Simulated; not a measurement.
AgI:
```
CELL_PARAMETERS angstrom
      0.00000     3.07774     3.07774
      3.07774     0.00000     3.07774
      3.07774     3.07774     0.00000
ATOMIC_POSITIONS crystal
  Ag 0.00000 0.00000 0.00000
  I  0.50000 0.50000 0.50000
```

Relaxed with the unnamed program at the HSE06 level (PAW). Indices refer to the conventional cell of Fm-3m, a = b = c = 6.155 Å, α = β = γ = 90.00°.

### Question
Simulate the powder diffraction pattern (Cu Kα, λ = 1.54184 Å; lines above 1 %) up to 2θ = 90°.

### Answer
Simulated powder pattern, Cu Kα, λ = 1.54184 Å (kinematic, ideal powder, no thermal factors, no anomalous dispersion; the 30 strongest lines at most, above 1 %, up to 2θ = 90°):

```tsv
2θ (°)	d (Å)	I/Imax (%)	hkl
29.01	3.078	100	(200)
41.49	2.176	74	(220)
51.42	1.777	26	(222)
60.13	1.539	12	(400)
68.12	1.376	33	(420)
75.69	1.256	24	(422)
```

This is a known high-pressure phase of the composition, computed here at zero pressure and temperature. The HSE06 relaxation kept the symmetry of its start; whether a distortion lowers the energy is not shown. The run is not spin-polarised. Spin–orbit coupling is left out wherever it is not named.

Potentials: the earlier of the program's two PAW sets.
